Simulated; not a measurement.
The relaxed structure here is a generated cell of Mn: the first start was made by a random draw of sites in a space group, and the end was not matched to a known phase here, so it may be hypothetical.

One stationary structure of Mn. Calculation: r2SCAN (plane waves to 500 eV, PAW, scalar-relativistic).

```cif
data_Mn
_chemical_formula_sum 'Mn1'
_space_group_name_H-M_alt 'P 1'
_space_group_IT_number 1
_cell_length_a 2.66015
_cell_length_b 2.66015
_cell_length_c 2.66015
_cell_angle_alpha 90.000
_cell_angle_beta 90.000
_cell_angle_gamma 90.000
loop_
_space_group_symop_operation_xyz
  'x, y, z'
loop_
_atom_site_label
_atom_site_type_symbol
_atom_site_fract_x
_atom_site_fract_y
_atom_site_fract_z
_atom_site_occupancy
Mn1 Mn 0.00000 0.00000 0.00000 1
```

Problem. Find the space group and the Wyckoff positions (tolerance 0.01 Å).

Solution. Space group Pm-3m (No. 221); a = b = c = 2.660 Å, α = β = γ = 90.00°

| atom | site | symmetry | x | y | z |
|---|---|---|---|---|---|
| Mn | 1a | m-3m | 0.0000 | 0.0000 | 0.0000 |

This is the simple cubic type.

Problem. Give the shortest distances between elements (the closest pairs, up to four, under 3.6 Å).

Solution. Mn–Mn 2.66 Å.

```yaml
volume_per_atom: 18.82 Å³
band_gap: no gap (metallic)
Density of states at the Fermi level: about 1.4 states/eV/atom (0.05 eV Fermi–Dirac broadening, 17×17×17 k-mesh)
magnetic_moment: net 4.23 μB/atom, ferromagnetic
```

Spin state reached: ferromagnetic (net 4.23 μB/atom), from parallel starting moments; other spin orders were not run from this start. r2SCAN tends to overstate moments in metals.

The run could not lose the symmetry of its start: the end is stationary, and may be a saddle point rather than a minimum.
